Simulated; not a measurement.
A run. Input:

Input:
```yaml
crystal:
  lattice:
    - [-3.0454976115, 3.0454976115, 2.5054427046]
    - [3.0454976115, -3.0454976115, 2.5054427046]
    - [3.0454976115, 3.0454976115, -2.5054427046]
  atoms:
    - { symbol: Ta, position: [0.6628859341, 0.8371140659, 0.5] }
    - { symbol: Ta, position: [0.3371140659, 0.1628859341, 0.5] }
    - { symbol: Ta, position: [0.8371140659, 0.3371140659, 0.1742281319] }
    - { symbol: Ta, position: [0.1628859341, 0.6628859341, 0.8257718681] }
    - { symbol: Si, position: [0.25, 0.25, 0.0] }
    - { symbol: Si, position: [0.75, 0.75, 0.0] }
kpoints:
  mp_grid: { grid: [11, 11, 11] }
  band_path:
    path:
      - [[0.0, 0.0, 0.0], [0.0, 0.0, 0.5], [-0.5, 0.5, 0.5], [0.0, 0.0, 0.0], [0.4191969123, 0.4191969123, -0.4191969123]]  # Γ-X-M-Γ-Z
      - [[-0.4191969123, 0.5808030877, 0.4191969123], [-0.5, 0.5, 0.5]]  # Z_0-M
      - [[0.0, 0.0, 0.5], [0.25, 0.25, 0.25], [0.0, 0.5, 0.0], [0.0, 0.0, 0.0]]  # X-P-N-Γ
    npoints: 14
basis: { xc_grid: 2 }
hamiltonian:
  xc: lda
  pseudopotentials: { kind: paw }
scf:
  n_extra_bands: 12
  convergence: { dr2_threshold: 0.0000000001 }
  occupations: { method: gaussian, width: 0.05 }
checkpoint: { write: metal.run }
output:
  forces: true
  stress: true
  eigenvalues: true
  cutoff_correction: 700 eV
  dos:
    e_range: [-15.0, 12.0]
    de: 0.05
    nscf_kmesh: { grid: [16, 16, 16] }
    projected: { site_lists: { cell: [Si, Ta] } }
```

Output (shortened):

```
Pseudopotential: Ta, paw, valence charge 13
Pseudopotential: Si, paw, valence charge 4
Functional definition: SPW92
Crystal: 6 atoms, lattice volume = 92.952 Å³
Basis set: ecut = 420 eV, 1833 PW (Γ), exchange–correlation on 72×72×72 points (8 copies of the dense FFT grid, shifted against one another)
Bands: 42, of which v1, the nominal top of the filled ones, is band 30 counted from 1 (29 counted from 0)
Symmetry: 16 space group operations
Space group: I4/mcm (ITA 140), of the structure as read, at distance tolerance 4.5e-5 Å
k-points: 126 of 1331
SCF iter   1: F=—  HF=-39951.258195 eV  |F-HF|=—  |Δ(HF+E_count)|=         —  Δρ=5.11e-3  dr2=1.63e-2  ethr=1.77e-3  ⟨swp⟩=5.7  Hψ=22312  notcnv=0  defer=75
preconditioner: auto → Kerker (q_TF=auto, 2.536 Å⁻¹)
SCF iter   2: F=—  HF=-39951.256005 eV  |F-HF|=—  |Δ(HF+E_count)|=   2.19e-3  Δρ=3.09e-3  dr2=5.78e-3  ethr=2.72e-5  ⟨swp⟩=1.5  Hψ=6408  notcnv=0  defer=320
SCF iter   3: F=—  HF=-39951.254886 eV  |F-HF|=—  |Δ(HF+E_count)|=   1.12e-3  Δρ=3.01e-4  dr2=8.30e-5  ethr=9.63e-6  ⟨swp⟩=2.1  Hψ=5938  notcnv=0  defer=320
SCF iter   4: F=—  HF=-39951.254862 eV  |F-HF|=—  |Δ(HF+E_count)|=   2.41e-5  Δρ=8.63e-5  dr2=4.12e-6  ethr=1.38e-7  ⟨swp⟩=2.0  Hψ=6389  notcnv=0  defer=320
SCF iter   5: F=—  HF=-39951.254862 eV  |F-HF|=—  |Δ(HF+E_count)|=   3.67e-7  Δρ=6.64e-6  dr2=5.26e-8  ethr=6.86e-9  ⟨swp⟩=2.0  Hψ=6389  notcnv=0  defer=320
SCF iter   6: F=—  HF=-39951.254862 eV  |F-HF|=—  |Δ(HF+E_count)|=   6.42e-9  Δρ=1.92e-6  dr2=5.88e-9  ethr=8.76e-11  ⟨swp⟩=2.6  Hψ=7522  notcnv=0  defer=320
SCF iter   7: F=—  HF=-39951.254862 eV  |F-HF|=—  |Δ(HF+E_count)|=   1.48e-9  Δρ=3.57e-7  dr2=2.41e-10  ethr=9.79e-12  ⟨swp⟩=2.0  Hψ=6316  notcnv=0  defer=320
SCF iter   8: F=-39951.254862 eV  HF=-39951.254862 eV  |F-HF|=4.37e-11  |Δ(HF+E_count)|=  5.82e-11  Δρ=7.41e-8  dr2=1.38e-11  ethr=1.00e-12  ⟨swp⟩=9.5  Hψ=21005  notcnv=0
SCF 1 converged in 8 iterations: F = -39951.254862 eV  dr2 = 1.38e-11
NSCF: frozen V_eff on 115 k-points
NSCF: frozen V_eff on 349 k-points
SCF converged after 8 iterations
Free energy (F): -39951.254862 eV
Harris-Foulkes:  -39951.254862 eV  (|F-HF|=4.37e-11)
Internal energy: -39951.250418 eV  (E = F + TS)
E sigma→0 (E₀):  -39951.252640 eV
Entropy (-TS):   -0.004444 eV (-0.741 meV/atom)
Estimated correction to a cutoff of 700 eV: -0.004808 eV
Fermi energy:    17.925588 eV
--- Per-component energies (eV) ---
  E_band       = -394.206293
  E_kinetic    = 1561.557752
  E_local      = -2436.701665  (includes V_loc(G=0)·N_el)
  E_nonlocal   = 135.377143
  E_hartree    = 873.226160
  E_xc         = -984.998785
  E_vxc        = -920.879930  (∫ρ·V_xc dr)
  E_paw        = -33569.259130  (= ΣΔE_a)
  E_vpaw       = -480.012385  (= ΣTr[D̂ρ^β])
  E_aug_tail   = 0.000533  (compensation charges beyond the density's cutoff)
  E_ewald      = -5531.656700
  E_core_change = 1.204273  (= ΣΔE_core)
  E_smearing   = -0.004444  (= −TS)
  E_closure    = 0.000000  (closes the sum)
  Σ components = -39951.254862   (vs F -39951.254862, Δ=0.00e0)
  [band-id]    e_kinetic+e_local+e_nonlocal+2·e_hartree+e_vxc+e_vpaw+e_augmentation_tail = -394.206231   (vs E_band -394.206293, Δ=6.20e-5)
--- Forces (eV/Å), atoms counted from 1 ---
  atom   1  Ta     0.00018005    -0.00018005     0.00000000
  atom   2  Ta    -0.00018005     0.00018005     0.00000000
  atom   3  Ta     0.00018005     0.00018005     0.00000000
  atom   4  Ta    -0.00018005    -0.00018005     0.00000000
  atom   5  Si     0.00000000     0.00000000     0.00000000
  atom   6  Si     0.00000000     0.00000000     0.00000000
  max |Σ_I F_I| component: 1.04e-16 eV/Å
--- Stress (GPa, compression-positive) ---
       -0.006369       0.000000       0.000000
        0.000000      -0.006369       0.000000
        0.000000       0.000000      -0.007829
  P = ⅓ Tr σ = -0.0069 GPa (-0.069 kbar)
--- Band table (eV; the first three rows and the last of 126) ---
  k-point 0: bands = ["-49.7438", "-49.6982", "-49.6498", "-49.6498", "-16.5100", "-16.4879", "-16.4879", "-16.4317", "-16.4317", "-16.4123", "-16.3793", "-16.2515", "-16.1411", "-15.8605", "-15.8297", "-15.8297", "5.7592", "10.3404", "12.9525", "13.1038", …
  k-point 1: bands = ["-49.7425", "-49.6982", "-49.6513", "-49.6498", "-16.5270", "-16.4885", "-16.4775", "-16.4426", "-16.4320", "-16.3940", "-16.3721", "-16.2575", "-16.1273", "-15.8631", "-15.8433", "-15.8303", "5.8324", "10.3892", "12.7104", "12.7475", …
  k-point 2: bands = ["-49.7386", "-49.6979", "-49.6554", "-49.6498", "-16.5415", "-16.4870", "-16.4697", "-16.4681", "-16.4326", "-16.3561", "-16.3557", "-16.2729", "-16.0928", "-15.8796", "-15.8711", "-15.8320", "6.0413", "10.5286", "12.1434", "12.4213", …
  k-point 125: bands = ["-49.6938", "-49.6905", "-49.6790", "-49.6787", "-16.6713", "-16.6098", "-16.5083", "-16.3929", "-16.3756", "-16.2957", "-16.2090", "-16.1725", "-15.9748", "-15.9715", "-15.9496", "-15.9444", "7.8792", "10.6625", "11.5675", "11.6009", …
```

Cost: roughly 70 core-seconds on shared cores.

The workflow started from a Materials Project entry (that database holds measured and hypothetical structures alike); the Crystallography Open Database copy checked does not list it. Its standing as an ambient phase is unchecked. Symmetry was held in the LDA relaxation; of distortions, only those at the zone centre were tested. The run is not spin-polarised. Spin–orbit coupling is left out wherever it is not named.

Potentials: the later of the program's two PAW sets.

The program is a plane-wave DFT code.
